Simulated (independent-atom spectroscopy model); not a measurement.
# X-ray reflectivity of Sc / MgO

Calculated: specular X-ray reflectivity by Parratt recursion with Névot-Croce roughness and Henke factors; no beam divergence or background; θ is the grazing angle of incidence, not 2θ. Photon energy 8047.8 eV; layers from the top.

| layer | density (g/cm³) | thickness (nm) | roughness of its top (nm) |
| --- | --- | --- | --- |
| Sc | 2.77 | 9.9 | 0.21 |
| MgO | 3.58 | substrate | 0.96 |

```csv
θ (°),log₁₀ R
0.1,-0.03
0.15,-0.05
0.2,-0.08
0.25,-0.15
0.3,-2.11
0.35,-1.95
0.4,-1.86
0.45,-1.96
0.5,-2.16
0.55,-2.43
0.6,-2.77
0.65,-3.12
0.7,-3.33
0.75,-3.32
0.8,-3.29
0.85,-3.30
0.9,-3.38
0.95,-3.51
1,-3.69
1.05,-3.88
1.1,-4.02
1.15,-4.09
1.2,-4.11
1.25,-4.12
1.3,-4.16
1.35,-4.23
1.4,-4.32
1.45,-4.43
1.5,-4.52
1.55,-4.60
1.6,-4.65
1.65,-4.69
1.7,-4.73
1.75,-4.78
1.8,-4.83
1.85,-4.90
1.9,-4.96
1.95,-5.02
2,-5.08
2.05,-5.12
2.1,-5.17
2.15,-5.21
2.2,-5.26
2.25,-5.31
2.3,-5.36
2.35,-5.41
2.4,-5.45
2.45,-5.50
2.5,-5.54
2.55,-5.59
```

The reflectivity stays below one half from 0.3° on. Away from its ends the grid shows 2 minima deeper than 0.02 in log₁₀ R, and log₁₀ R is -5.6 at 2.55°.
